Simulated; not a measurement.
Rb₂Te:
```
Rb2Te
1.0
    0.00000     4.21617     4.21617
    4.21617     0.00000     4.21617
    4.21617     4.21617     0.00000
Rb Te
2 1
Cartesian
  2.10809   2.10809   2.10809
  6.32426   6.32426   6.32426
  0.00000   0.00000   0.00000
```

Relaxed with PBEsol. Special points in fractions of this cell's reciprocal vectors: Γ (0.000, 0.000, 0.000); X (0.500, 0.000, 0.500); U (0.625, 0.250, 0.625); K (0.375, 0.375, 0.750); L (0.500, 0.500, 0.500); W (0.500, 0.250, 0.750).

### Question
List the band energies nearest the valence-band maximum at these points for PBEsol (plane waves, PAW).

### Answer
In eV from the valence-band maximum; about four levels below and three above (degenerate sets whole), none deeper than 8.9 eV; points with the same levels are listed once.

| k | below | above |
|---|---|---|
| Γ | -8.60 -0.24 -0.24 -0.24 | 1.90 4.34 4.34 |
| X | -8.32 -0.82 0.00 0.00 | 2.95 3.97 5.35 |
| U | -8.32 -0.61 -0.22 -0.03 | 3.13 4.24 5.25 |
| L | -8.37 -0.62 -0.10 -0.10 | 3.85 4.12 4.70 4.70 |
| W | -8.32 -0.43 -0.43 -0.01 | 3.12 4.60 4.60 |

Space group Fm-3m (anti-fluorite). The first step of the workflow began from a Materials Project structure, measured or hypothetical; the Crystallography Open Database copy checked does not list it. Its standing as an ambient phase is unchecked. The cell was relaxed with PBEsol under the symmetry of its start; whether a distortion lowers the energy is not shown. Scalar-relativistic: spin–orbit coupling is off unless named, which matters more the heavier the elements.

Potentials: the later of the program's two PAW sets.
